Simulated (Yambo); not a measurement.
Material: Rb₂O (space group R-3m, No. 166); a = 4.747 Å, b = 4.747 Å, c = 4.747 Å, α = 59.41°, β = 59.41°, γ = 59.41° (3 atoms in the cell). Cell and atoms were relaxed with PBEsol from Materials Project entry mp-753746, within its symmetry.

With PBEsol (pw.x of Quantum ESPRESSO, ONCV potentials, no spin-orbit coupling), the gap between the mesh's edge points (F → Γ) is 1.494 eV.

Q: By how much does one-shot G0W0 (Yambo; 4×4×4 Γ-centred k mesh, 133 bands and a 7 Ry block in the screening, 133 bands in G with the Bruneval-Gonze terminator, plasmon pole fitted at 27.2 eV) open this gap, and what gap results?

A: The correction is 1.154 eV, giving 2.649 eV, 1.8 times the PBEsol value.  Nearest settings tried, and what they do to the gap: 84 bands in G: -3 meV; 59 bands in W: -20 meV; 2×2×2 mesh: -40 meV. Not varied: block. So the settings aren't converged at that level. 

The structure is a Materials Project entry; no match was found in the copy of COD used, and its stability was not checked.
